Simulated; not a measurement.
## Two-dimensional semiconductors compared

In a very short channel light carriers are fast but leak by tunnelling from source to drain; heavy ones do the reverse.

monolayer MoS2 (P-6m2) serves as the reference. Channel length 7 nm, a square barrier of 0.4 eV, transport along x; k_BT = 0.02585 eV.

Where the numbers come from: gap, electron mass along x, electron mass along y, hole mass along x: r²SCAN, full bands of the free sheet, 300 K. The masses are averages over the thermally filled states, not those of a single valley. In SnSe the density of states peaks right at the conduction edge, so the parabolic model below is poor there and its velocity and attenuation are only rough. Band-transport values of all rows: cell and atoms relaxed with r2SCAN.

Model: v = √(2k_BT/πm) = 0.538×10⁷ cm/s/√m; attenuation = 0.8686 × 5.123 nm⁻¹ × √(mφ) × L; anisotropy = m_y/m_x (over 1 adds states across the channel).

```
crystal                            E_g (eV)  electron mass along x (mₑ)  electron mass along y (mₑ)  hole mass along x (mₑ)  injection velocity (10⁷ cm/s)  tunnelling attenuation (decades)  mass anisotropy
---------------------------------  --------  --------------------------  --------------------------  ----------------------  -----------------------------  --------------------------------  ---------------
monolayer SnO (P4/nmm)                 3.44                         1.1                         1.1                     5.2                           0.51                              20.7             1.00
monolayer MoS2 (P-6m2), reference      1.68                        0.46                        0.46                     2.0                           0.79                              13.4             1.00
monolayer SnSe (P4/nmm)                1.19                         1.5                         1.5                    0.52                           0.44                              24.1             1.00
monolayer WSe2 (P-6m2)                 1.64                        0.35                        0.35                    0.47                           0.91                              11.7             1.00
```

Runs started from generated or typed cells of the structure named: monolayer SnO (P4/nmm); monolayer MoS2 (P-6m2); monolayer SnSe (P4/nmm); monolayer WSe2 (P-6m2). Spin–orbit coupling is left out unless named; no shift is given for monolayer SnO (P4/nmm), monolayer MoS2 (P-6m2), monolayer SnSe (P4/nmm), monolayer WSe2 (P-6m2).

The steps for monolayer WSe2 (P-6m2):

- v = 0.538/√0.35 = 0.91 × 10⁷ cm/s
- tunnelling attenuation: 0.8686 × 5.123 × √(0.35 × 0.4) × 7 = 11.7 decades
- mass anisotropy: 0.35/0.35 = 1.00

Arithmetic for monolayer MoS2 (P-6m2):

1. v = 0.538/√0.46 = 0.79 × 10⁷ cm/s
2. tunnelling attenuation: 0.8686 × 5.123 × √(0.46 × 0.4) × 7 = 13.4 decades

By injection velocity (highest first): monolayer WSe2 (P-6m2) (0.91 ± 0.055), monolayer MoS2 (P-6m2) (0.79 ± 0.048), monolayer SnO (P4/nmm) (0.51 ± 0.031), monolayer SnSe (P4/nmm) (0.44 ± 0.026). The ± follows from allowances picked for this note (electron mass along x 12 %), carried to first order and added in quadrature; ≈ joins neighbours closer than their two ± added in quadrature. On this figure 1 of 3 candidates do clearly better than the reference.

Gaps of free sheets are far larger in many-body theory, and substrates screen them again. Contacts, which limit most such devices, are not treated. Rows are free-standing perfect sheets; whether each has been made was not checked. The SnSe sheet is a hypothetical litharge-type cell, not the puckered layer of ordinary SnSe. Rows were sampled with a lean to familiar crystals, related or not, whatever their agreement with measurement; tables with many equal figures were not kept. Limits of the draw: gap over 0.4 eV, electron mass under 3 mₑ. As a rule kept out of such tables: 4f compounds, open-shell compounds run without a Hubbard term, cells found unstable in the tests at hand, cells close to a higher symmetry, and runs set to a pressure or over 12 % in volume from the crystal's fullest run.
